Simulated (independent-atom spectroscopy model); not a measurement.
Model calculation of the angle-resolved photoelectron peak ratio of a uniform film on a substrate, with effective attenuation lengths from TPP-2M inelastic mean free paths (nominal band gaps) corrected for elastic scattering by the single-scattering albedo, Dirac-Hartree-Slater cross sections, magic-angle geometry in the dipole approximation. Angles are from the surface normal. Film Si₃N₄ (3.11 g/cm³) on GaAs (5.32 g/cm³), photon energy 5414.7 eV, peaks Si 1s (film) and As 2p3/2 (substrate).

Attenuation lengths: 6.37 nm for the film peak in the film, 7.17 nm for the substrate peak in the film and 6.23 nm in the substrate.

Q: The model is R = R∞·[1 − exp(−d/(L_f cos θ))]/exp(−d/(L_s cos θ)), with L_f and L_s the lengths of the film and substrate peaks in the film, and R∞ = 1.667 the ratio of the two bulk signals. How thick is the film?

| emission angle (°) | film/substrate ratio |
| --- | --- |
| 0 | 3.57 |
| 10 | 3.66 |
| 20 | 3.95 |
| 30 | 4.53 |
| 40 | 5.64 |
| 45 | 6.55 |
| 50 | 7.92 |
| 55 | 10.1 |

A: d = 7.9 nm. At normal emission 1 − exp(−d/L_f) = 0.710 and exp(−d/L_s) = 0.332, which gives R ≈ 3.57.
